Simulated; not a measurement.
ZrB2 (P6/mmm), relaxed and computed with several functionals (plane waves, PAW).

```tsv
functional	a (Å)	c (Å)	V (Å³/atom)	ΔH_f (eV/atom)	B₀ by P(V) fit (GPa)
PBE	3.171	3.543	10.28	-1.02	238
LDA	3.133	3.489	9.89	-1.08	260
PBEsol	?	?	?	?	?
```

Complete the blanks.


- PBEsol, a (Å): 3.155
- PBEsol, c (Å): 3.507
- PBEsol, V (Å³/atom): 10.08
- PBEsol, ΔH_f (eV/atom): -1.08
- PBEsol, B₀ by P(V) fit (GPa): 250

All cells were relaxed under the symmetry of their starts (and spin orders); stability against distortions was not tested throughout. Named crystals with no word on spin ran without spin polarisation. Scalar-relativistic: spin–orbit coupling is off unless named, which matters more the heavier the elements.

Potentials: the earlier of the program's two PAW sets. The files were generated under PBE; for other functionals the program regenerates the frozen cores, and for LDA and PBEsol the local potential too.

The program is a plane-wave DFT code.

Formation energies count from the lowest solids of the elements computed at the same level, not from gases.
